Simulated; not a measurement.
NiTe$_{2}$Pd$_{2}$ in space group Ibam (No. 72; Ni on 4a, Te on 8j, Pd on 8j), PBE in a plane-wave PAW code, all energies at zero smearing, with the estimated change up to a 700 eV cutoff added, with one set of potentials and settings (totals compare only within such a set). Cell of 10 atoms (2 Ni, 4 Te, 4 Pd): -67493.742 eV.

```tsv
element	reference phase	E (eV/atom)
Ni	Fm-3m, 1 atoms in the cell, spin-polarised	-5839.7239
Te	P3_221, 3 atoms in the cell	-6979.9590
Pd	Fm-3m, 1 atoms in the cell	-6972.8544
```

Formation energy per atom, worked out: (-67493.742 − 2×(-5839.7239) − 4×(-6979.9590) − 4×(-6972.8544))/10 = -0.304 eV/atom (-29 kJ per mol of atoms), at 0 K, without zero-point energy or fitted corrections.

The workflow started from a Materials Project entry (that database holds measured and hypothetical structures alike); the Crystallography Open Database copy checked does not list it. Its standing as an ambient phase is unchecked. The PBE relaxation kept the symmetry of its start; whether a distortion lowers the energy is not shown. The run is not spin-polarised. The references are the lowest solids computed at this level, not always the standard phases. Scalar-relativistic: spin–orbit coupling is off unless named, which matters more the heavier the elements.

Potentials: the later of the program's two PAW sets.
